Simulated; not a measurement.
RuW (rock salt), relaxed and computed with several functionals (plane waves, PAW).

```json
[
 {"functional": "PBE", "a (Å)": "5.131", "ΔH_f (eV/atom)": "0.97", "B₀ by P(V) fit (GPa)": "233"},
 {"functional": "r²SCAN", "a (Å)": "5.100", "ΔH_f (eV/atom)": "1.00", "B₀ by P(V) fit (GPa)": "248"},
 {"functional": "PBEsol", "a (Å)": "[?]", "ΔH_f (eV/atom)": "[?]", "B₀ by P(V) fit (GPa)": "[?]"}
]
```

Problem. Fill in the missing entries.

Solution. 
- PBEsol, a (Å): 5.075
- PBEsol, ΔH_f (eV/atom): 1.03
- PBEsol, B₀ by P(V) fit (GPa): 254

Typed or built starts, not in the databases checked: RuW, rock salt. Unstable at this level: RuW, rock salt with r²SCAN; RuW, rock salt with PBEsol. All cells were relaxed under the symmetry of their starts (and spin orders); stability against distortions was not tested throughout. Named crystals with no word on spin ran without spin polarisation. Scalar-relativistic: spin–orbit coupling is off unless named, which matters more the heavier the elements.

Potentials: the earlier of the program's two PAW sets. The files were generated under PBE; for other functionals the program regenerates the frozen cores, and for LDA and PBEsol the local potential too.

The program is a plane-wave DFT code.

Formation energies count from the lowest solids of the elements computed at the same level, not from gases.
